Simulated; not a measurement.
A run. Input:

Input:
```yaml
crystal:
  lattice:
    - [-1.857759013, 1.857759013, 3.0786407792]
    - [1.857759013, -1.857759013, 3.0786407792]
    - [1.857759013, 1.857759013, -3.0786407792]
  atoms:
    - { symbol: Sr, position: [0.0, 0.0, 0.0] }
    - { symbol: N, position: [0.6002979729, 0.6002979729, 0.0] }
    - { symbol: N, position: [0.3997020271, 0.3997020271, 0.0] }
kpoints:
  mp_grid: { grid: [15, 15, 15] }
basis: { xc_grid: 2 }
hamiltonian:
  xc: lda
  pseudopotentials: { kind: paw }
scf:
  occupations: { method: gaussian, width: 0.05 }
relax:
  f_tol: 0.002
  max_steps: 60
  cell: { stress_tol: 0.015 }
output: { eigenvalues: true }
```

Output (shortened):

```
Pseudopotential: Sr, paw, valence charge 10
Pseudopotential: N, paw, valence charge 5
Functional definition: SPW92
Crystal: 3 atoms, lattice volume = 42.501 Å³
Basis set: ecut = 420 eV, 831 PW (Γ), exchange–correlation on 60×60×60 points (8 copies of the dense FFT grid, shifted against one another)
Bands: 14, of which v1, the nominal top of the filled ones, is band 10 counted from 1 (9 counted from 0)
Symmetry: 16 space group operations
Space group: I4/mmm (ITA 139), of the structure as read, at distance tolerance 3.5e-5 Å
k-points: 288 of 3375
SCF iter   1: F=—  HF=-4194.049868 eV  |F-HF|=—  |Δ(HF+E_count)|=         —  Δρ=1.11e-2  dr2=5.34e-2  ethr=1.77e-3  ⟨swp⟩=6.7  Hψ=28339  notcnv=0
preconditioner: auto → Kerker (q_TF=auto, 2.406 Å⁻¹)
SCF iter   2: F=—  HF=-4194.036089 eV  |F-HF|=—  |Δ(HF+E_count)|=   1.38e-2  Δρ=4.48e-3  dr2=8.63e-3  ethr=2.67e-4  ⟨swp⟩=2.3  Hψ=7837  notcnv=0  defer=15
SCF iter   3: F=—  HF=-4194.033802 eV  |F-HF|=—  |Δ(HF+E_count)|=   2.29e-3  Δρ=1.26e-3  dr2=3.76e-4  ethr=4.32e-5  ⟨swp⟩=2.0  Hψ=5438  notcnv=0  defer=17
SCF iter   4: F=—  HF=-4194.033741 eV  |F-HF|=—  |Δ(HF+E_count)|=   6.05e-5  Δρ=1.97e-4  dr2=2.13e-5  ethr=1.88e-6  ⟨swp⟩=1.7  Hψ=4631  notcnv=0  defer=17
SCF iter   5: F=—  HF=-4194.033739 eV  |F-HF|=—  |Δ(HF+E_count)|=   1.88e-6  Δρ=6.35e-5  dr2=1.40e-6  ethr=1.07e-7  ⟨swp⟩=2.0  Hψ=5510  notcnv=0  defer=17
SCF iter   6: F=-4194.033739 eV  HF=-4194.033739 eV  |F-HF|=2.11e-8  |Δ(HF+E_count)|=   1.09e-7  Δρ=1.53e-5  dr2=8.84e-8  ethr=5.00e-10  ⟨swp⟩=8.5  Hψ=23098  notcnv=0
SCF 1 converged in 6 iterations: F = -4194.033739 eV  dr2 = 8.84e-8
relax step   1: F+E_penalty+E_count = -4194.03373928 eV  Δ(F+E_penalty+E_count) = +0.000e0 eV  max|allowed force component| = 1.587e-3 eV/Å  Δτ_max = 0.0000 Å  P = -0.027 GPa  Ω = 42.501 Å³  (6 SCF iters, dr2 threshold 1.00e-7 eV, accepted)
Crystal: 3 atoms, lattice volume = 42.479 Å³
iter 1 solved again at ethr=2.01e-9 eV; its pass at ethr=3.10e-3 eV (dr2=4.01e-7 eV) is discarded
SCF iter   1: F=—  HF=-4194.033816 eV  |F-HF|=—  |Δ(HF+E_count)|=         —  Δρ=2.57e-5  dr2=2.28e-7  ethr=2.01e-9  ⟨swp⟩=3.1  Hψ=29727  notcnv=0
preconditioner: auto → Kerker (q_TF=auto, 2.406 Å⁻¹)
SCF iter   2: F=—  HF=-4194.033816 eV  |F-HF|=—  |Δ(HF+E_count)|=   4.27e-8  Δρ=1.34e-5  dr2=5.67e-8  ethr=1.14e-9  ⟨swp⟩=2.5  Hψ=6546  notcnv=0
SCF iter   3: F=—  HF=-4194.033816 eV  |F-HF|=—  |Δ(HF+E_count)|=   1.12e-8  Δρ=3.39e-6  dr2=5.17e-9  ethr=2.83e-10  ⟨swp⟩=2.0  Hψ=6766  notcnv=0
SCF iter   4: F=-4194.033816 eV  HF=-4194.033816 eV  |F-HF|=1.09e-10  |Δ(HF+E_count)|=  9.40e-10  Δρ=8.49e-7  dr2=3.56e-10  ethr=1.35e-11  ⟨swp⟩=4.9  Hψ=15025  notcnv=0
SCF 2 converged in 4 iterations: F = -4194.033816 eV  dr2 = 3.56e-10
relax step   2: F+E_penalty+E_count = -4194.03381559 eV  Δ(F+E_penalty+E_count) = -7.631e-5 eV  max|allowed force component| = 1.062e-3 eV/Å  Δτ_max = 0.0001 Å  P = +0.021 GPa  Ω = 42.479 Å³  energy of the carried Pulay correction = +7.615e-5 eV  (4 SCF …
Crystal: 3 atoms, lattice volume = 42.490 Å³
iter 1 solved again at ethr=3.03e-10 eV; its pass at ethr=3.10e-3 eV (dr2=6.06e-8 eV) is discarded
SCF iter   1: F=—  HF=-4194.033780 eV  |F-HF|=—  |Δ(HF+E_count)|=         —  Δρ=9.45e-6  dr2=2.81e-8  ethr=3.03e-10  ⟨swp⟩=3.6  Hψ=30298  notcnv=0
preconditioner: auto → Kerker (q_TF=auto, 2.406 Å⁻¹)
SCF iter   2: F=—  HF=-4194.033780 eV  |F-HF|=—  |Δ(HF+E_count)|=   4.83e-9  Δρ=5.38e-6  dr2=1.09e-8  ethr=1.40e-10  ⟨swp⟩=1.0  Hψ=4032  notcnv=0
SCF iter   3: F=-4194.033780 eV  HF=-4194.033780 eV  |F-HF|=2.97e-10  |Δ(HF+E_count)|=   2.91e-9  Δρ=1.37e-6  dr2=9.41e-10  ethr=6.11e-12  ⟨swp⟩=3.3  Hψ=17622  notcnv=0
SCF 3 converged in 3 iterations: F = -4194.033780 eV  dr2 = 9.41e-10
relax step   3: F+E_penalty+E_count = -4194.03378009 eV  Δ(F+E_penalty+E_count) = +3.550e-5 eV  max|allowed force component| = 3.454e-4 eV/Å  Δτ_max = 0.0000 Å  P =  0.000 GPa  Ω = 42.490 Å³  energy of the carried Pulay correction = +3.994e-5 eV  (3 SCF …
Crystal: 3 atoms, lattice volume = 42.490 Å³
iter 1 solved again at ethr=1.09e-6 eV; its pass at ethr=3.10e-3 eV (dr2=2.18e-4 eV) is discarded
SCF iter   1: F=—  HF=-4194.033737 eV  |F-HF|=—  |Δ(HF+E_count)|=         —  Δρ=3.68e-6  dr2=4.75e-9  ethr=1.09e-6  ⟨swp⟩=3.2  Hψ=39171  notcnv=0
preconditioner: auto → Kerker (q_TF=auto, 2.406 Å⁻¹)
SCF iter   2: F=—  HF=-4194.033738 eV  |F-HF|=—  |Δ(HF+E_count)|=   5.80e-7  Δρ=1.82e-6  dr2=1.55e-9  ethr=2.38e-11  ⟨swp⟩=4.2  Hψ=11171  notcnv=0
SCF iter   3: F=—  HF=-4194.033738 eV  |F-HF|=—  |Δ(HF+E_count)|=  2.38e-10  Δρ=1.23e-6  dr2=7.01e-10  ethr=7.73e-12  ⟨swp⟩=1.1  Hψ=4167  notcnv=0
SCF iter   4: F=—  HF=-4194.033738 eV  |F-HF|=—  |Δ(HF+E_count)|=  2.18e-11  Δρ=1.06e-6  dr2=4.72e-10  ethr=3.51e-12  ⟨swp⟩=2.0  Hψ=6747  notcnv=0
SCF iter   5: F=—  HF=-4194.033738 eV  |F-HF|=—  |Δ(HF+E_count)|=  1.15e-10  Δρ=5.48e-7  dr2=1.38e-10  ethr=2.36e-12  ⟨swp⟩=1.7  Hψ=4880  notcnv=0
SCF iter   6: F=—  HF=-4194.033738 eV  |F-HF|=—  |Δ(HF+E_count)|=  4.27e-11  Δρ=2.21e-7  dr2=2.36e-11  ethr=1.00e-12  ⟨swp⟩=1.7  Hψ=4649  notcnv=0
SCF iter   7: F=—  HF=-4194.033738 eV  |F-HF|=—  |Δ(HF+E_count)|=  6.37e-12  Δρ=7.54e-8  dr2=2.98e-12  ethr=1.00e-12  ⟨swp⟩=1.0  Hψ=4032  notcnv=0
SCF iter   8: F=-4194.033738 eV  HF=-4194.033738 eV  |F-HF|=9.09e-13  |Δ(HF+E_count)|=  2.73e-12  Δρ=1.05e-8  dr2=3.50e-14  ethr=1.00e-12  ⟨swp⟩=6.0  Hψ=17618  notcnv=0
SCF 4 converged in 8 iterations: F = -4194.033738 eV  dr2 = 3.50e-14
relax step   4: F+E_penalty+E_count = -4194.03373750 eV  Δ(F+E_penalty+E_count) = +4.259e-5 eV  max|allowed force component| = 3.583e-4 eV/Å  Δτ_max = 0.0000 Å  P = -0.002 GPa  Ω = 42.490 Å³  stress off target by 3.46e-3 GPa  SCF on the basis re-selected at …
basis re-selected at this cell: Δ(F+E_penalty+E_count) = +4.259e-5 eV, ΔP = -0.001 GPa vs the last step
the relaxation is at rest under the 16 symmetry operations that the run kept from its start: a minimum is not shown …
SCF converged after 8 iterations
Free energy (F): -4194.033738 eV
Harris-Foulkes:  -4194.033738 eV  (|F-HF|=9.09e-13)
Internal energy: -4194.032131 eV  (E = F + TS)
E sigma→0 (E₀):  -4194.032934 eV
Entropy (-TS):   -0.001607 eV (-0.536 meV/atom)
Fermi energy:    10.085013 eV
--- Per-component energies (eV) ---
  E_band       = -77.199074
  E_kinetic    = 507.299534
  E_local      = -993.773516  (includes V_loc(G=0)·N_el)
  E_nonlocal   = 301.516499
  E_hartree    = 252.113756
  E_xc         = -290.179771
  E_vxc        = -313.358885  (∫ρ·V_xc dr)
  E_paw        = -2832.903750  (= ΣΔE_a)
  E_vpaw       = -83.110400  (= ΣTr[D̂ρ^β])
  E_aug_tail   = 0.000181  (compensation charges beyond the density's cutoff)
  E_ewald      = -1138.559287
  E_core_change = 0.454223  (= ΣΔE_core)
  E_smearing   = -0.001607  (= −TS)
  E_closure    = 0.000000  (closes the sum)
  Σ components = -4194.033738   (vs F -4194.033738, Δ=0.00e0)
  [band-id]    e_kinetic+e_local+e_nonlocal+2·e_hartree+e_vxc+e_vpaw+e_augmentation_tail = -77.199075   (vs E_band -77.199074, Δ=-9.39e-7)
--- Forces (eV/Å), atoms counted from 1 ---
  atom   1  Sr     0.00000000     0.00000000     0.00000000
  atom   2  N      0.00000000     0.00000000    -0.00035831
  atom   3  N      0.00000000     0.00000000     0.00035831
  max |Σ_I F_I| component: 1.39e-17 eV/Å
--- Stress (GPa, compression-positive) ---
       -0.000789       0.000000       0.000000
        0.000000      -0.000789       0.000000
        0.000000       0.000000      -0.003465
  P = ⅓ Tr σ = -0.0017 GPa (-0.017 kbar)
--- Band table (eV; the first three rows and the last of 288) ---
  k-point 0: bands = ["-24.8336", "-11.8396", "-6.8390", "-6.8390", "-6.6957", "0.3865", "2.3315", "3.7983", "3.7983", "8.9621", "8.9621", "12.0422", "12.6793", "15.0425"]
  k-point 1: bands = ["-24.8282", "-11.8630", "-6.8581", "-6.8014", "-6.7076", "0.3715", "2.3372", "3.6609", "3.7867", "8.8586", "9.1118", "12.2352", "12.8982", "15.2470"]
  k-point 2: bands = ["-24.8132", "-11.9173", "-6.9119", "-6.7420", "-6.7291", "0.3368", "2.3405", "3.3896", "3.7613", "8.5845", "9.5262", "12.7920", "13.3948", "15.8510"]
  k-point 287: bands = ["-24.7661", "-11.8042", "-7.5946", "-7.0039", "-7.0017", "0.2530", "3.5330", "3.5609", "4.0880", "10.5151", "11.4047", "11.4410", "14.3189", "16.0272"]
--- Relaxed structure (3 steps of the walk, 3 accepted, 1 SCFs on fresh bases) ---
  F+E_penalty+E_count = -4194.03373750 eV   max|allowed force component| = 3.583e-4 eV/Å   (the final SCF, on the basis selected at the relaxed cell)
  cell:  # Å, volume = 42.4896 Å³
    - [-1.8575694606623196, 1.8575694606623196, 3.078450685954547]
    - [1.8575694606623196, -1.8575694606623196, 3.078450685954547]
    - [1.8575694606623196, 1.8575694606623196, -3.078450685954547]
  atoms:
    - { symbol: Sr, position: [0.0, 0.0, 0.0] }
    - { symbol: N, position: [0.6003020800113209, 0.6003020800113209, 0.0] }
    - { symbol: N, position: [0.39969791998867915, 0.39969791998867915, 0.0] }
```

Cost: very roughly 40 core-seconds on shared cores.

The workflow started from a Materials Project entry (that database holds measured and hypothetical structures alike); the Crystallography Open Database copy checked does not list it. Whether it is the stable phase at ambient conditions was not checked. The cell was relaxed with LDA under the symmetry of its start; its stability against distortions is not shown here. Spin–orbit coupling is left out wherever it is not named.

Potentials: the later of the program's two PAW sets.

The program is a plane-wave DFT code.
